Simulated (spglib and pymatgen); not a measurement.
## Pb in P6₃/mmc

Space group P6₃/mmc (No. 194); a = 3.524 Å, b = 3.524 Å, c = 11.495 Å, α = 90.00°, β = 90.00°, γ = 120.00°

```
atom  site  symmetry       x       y       z
----  ----  --------  ------  ------  ------
Pb      2a      -3m.  0.0000  0.0000  0.0000
Pb      2c      -6m2  0.3333  0.6667  0.2500
```

### Question
Describe the stacking of atomic layers parallel to (100) and the surface mesh of an ideal cut.

### Answer
Surface mesh 3.524 Å × 11.495 Å, angle 90.0°, area 40.51 Å². The stacking repeats (up to a lateral shift) every 3.052 Å. Layers (atoms within 0.1 Å grouped), per mesh:

```csv
layer,height (Å),atoms,gap to next (Å)
1,0.00,Pb,1.02
2,1.02,Pb2,1.02
3,2.03,Pb,1.02
```

The structure is the DFT-relaxed one (GGA, GGA+U or r2SCAN) of Materials Project entry mp-1186444. Analysis: spglib and pymatgen, 0.01 Å.
